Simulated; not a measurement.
What settings do to one calculation: O started at a second open point in rutile SiO2, 13 atoms, charge 0

unnamed code (PAW, plane waves), atoms fixed. The base input:

```yaml
crystal:
  lattice:
    - [4.194347, 0.000000, 0.000000]
    - [0.000000, 4.194347, 0.000000]
    - [0.000000, 0.000000, 5.357095]
  atoms:
    - { symbol: Si, position: [0.992920, 0.993989, 0.009050] }
    - { symbol: Si, position: [0.006719, 0.997021, 0.515976] }
    - { symbol: Si, position: [0.488906, 0.496159, 0.250067] }
    - { symbol: Si, position: [0.492853, 0.504546, 0.755006] }
    - { symbol: O, position: [0.304662, 0.311009, 0.994205] }
    - { symbol: O, position: [0.308665, 0.305416, 0.504380] }
    - { symbol: O, position: [0.694734, 0.704886, 0.991486] }
    - { symbol: O, position: [0.690684, 0.701549, 0.506237] }
    - { symbol: O, position: [0.190923, 0.825784, 0.250523] }
    - { symbol: O, position: [0.187247, 0.833816, 0.732268] }
    - { symbol: O, position: [0.818942, 0.188977, 0.251894] }
    - { symbol: O, position: [0.810104, 0.191063, 0.760238] }
    - { symbol: O, position: [0.007808, 0.311741, 0.866392] }
kpoints:
  mp_grid: { grid: [2, 2, 2], shift: [0.5, 0.5, 0.5] }
hamiltonian:
  xc: pbesol
scf:
  occupations: { method: fermi_dirac, width: 0.01 }
output:
  forces: true
  eigenvalues: true
  stress: true
  populations: true
```

Command:

```sh
dft run in.yaml --threads 8 --pin off --max-ram 13300MiB --runs-dir r --events-out ev --progress --plain
```

It converged in 8 iterations and 0.5 s of wall time on a shared host; largest force component 25.66 eV/Å, pressure 69.10 GPa. The cutoff was the default, 420 eV. The base isn't a converged reference: it has few k points, and its atoms are unrelaxed, some of them close together, so close that their PAW spheres overlap, which can drive the changes below. Each run below changes the keys shown and caps the iterations.

```tsv
run	changed	ending	iterations	free energy less the base (meV per atom)	rms change of forces (eV/Å)	change of pressure (GPa)	wall time (s, shared host)
1	max_iter 60, k points the Γ point alone	converged	8	-43.9	0.917	-4.45	0.3 CPU
2	dr2_threshold 1e-09, max_iter 100	converged	11	0.0	0.000	0.00	0.6 CPU
3	max_iter 80, k points a 3×3×3 mesh centred on Γ	converged	8	1.5	0.034	0.07	0.9 CPU
4	ecutrho_ratio 8, occupations cold, accuracy low, max_iter 100	converged	8	0.0	0.000	0.00	0.5 CPU
5	dispersion d4, max_iter 90	converged	8	other zero	0.003	-3.07	0.7 CPU
6	dr2_threshold 0.001, max_iter 60, total_charge -2	converged	6	other zero	1.400	33.99	0.5 CPU
7	accuracy high, max_iter 60	converged	12	0.0	0.000	0.00	0.6 CPU
8	width 0.03 eV, ecutrho_ratio 8, mixing beta 1.0, max_iter 80	converged	8	0.0	0.000	0.00	0.5 CPU
```

«Other zero»: another functional, charge or dispersion term moves the zero of energy, so the difference says nothing of accuracy.

Task: Which changes leave the result alone, and which of the same physical model moves the forces most?

Result: The forces move by under 0.002 eV/Å in runs 2, 4, 7, 8. Run 1 (max_iter 60, k points the Γ point alone) moves them most among the runs with the same functional, charge and dispersion term, by 0.917 eV/Å.

Hardware used for the timed runs behind this: 8 threads of Intel Xeon 6975P-C. The machines were shared, and the program was a development build.
